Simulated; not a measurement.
Rb$_{2}$TiCl$_{6}$:
```
CELL_PARAMETERS angstrom
      0.00000     5.00365     5.00365
      5.00365     0.00000     5.00365
      5.00365     5.00365     0.00000
ATOMIC_POSITIONS crystal
  Rb 0.25000 0.25000 0.25000
  Rb 0.75000 0.75000 0.75000
  Ti 0.00000 0.00000 0.00000
  Cl 0.76508 0.76508 0.23492
  Cl 0.23492 0.23492 0.76508
  Cl 0.23492 0.76508 0.76508
  Cl 0.76508 0.23492 0.23492
  Cl 0.76508 0.23492 0.76508
  Cl 0.23492 0.76508 0.23492
```

Relaxed with r²SCAN. Special points in fractions of this cell's reciprocal vectors: Γ (0.000, 0.000, 0.000); X (0.500, 0.000, 0.500); U (0.625, 0.250, 0.625); K (0.375, 0.375, 0.750); L (0.500, 0.500, 0.500); W (0.500, 0.250, 0.750).

List the band energies nearest the valence-band maximum at these points for r²SCAN with spin–orbit coupling (plane waves, PAW).

In eV from the valence-band maximum; about four levels below and three above (degenerate sets whole), none deeper than 8.9 eV; points with the same levels are listed once.

```json
[
 {"k": "Γ", "below": "0.00 0.00 0.00 0.00", "above": "2.46 2.46 2.46 2.46"},
 {"k": "X", "below": "-0.48 -0.48 -0.04 -0.04", "above": "2.43 2.43 2.73 2.73"},
 {"k": "U", "below": "-0.48 -0.48 -0.17 -0.17", "above": "2.51 2.51 2.68 2.68"},
 {"k": "L", "below": "-0.34 -0.34 -0.26 -0.26", "above": "2.53 2.53 2.60 2.60"},
 {"k": "W", "below": "-0.32 -0.32 -0.29 -0.29", "above": "2.58 2.58 2.60 2.60"}
]
```

Space group Fm-3m. The first step of the workflow began from a Materials Project structure, measured or hypothetical; the Crystallography Open Database files this formula in space group No. 225, but the cells were not matched. Its standing as an ambient phase is unchecked. The cell was relaxed with r²SCAN under the symmetry of its start; whether a distortion lowers the energy is not shown. No spin polarisation was allowed.

Potentials: the later of the program's two PAW sets.
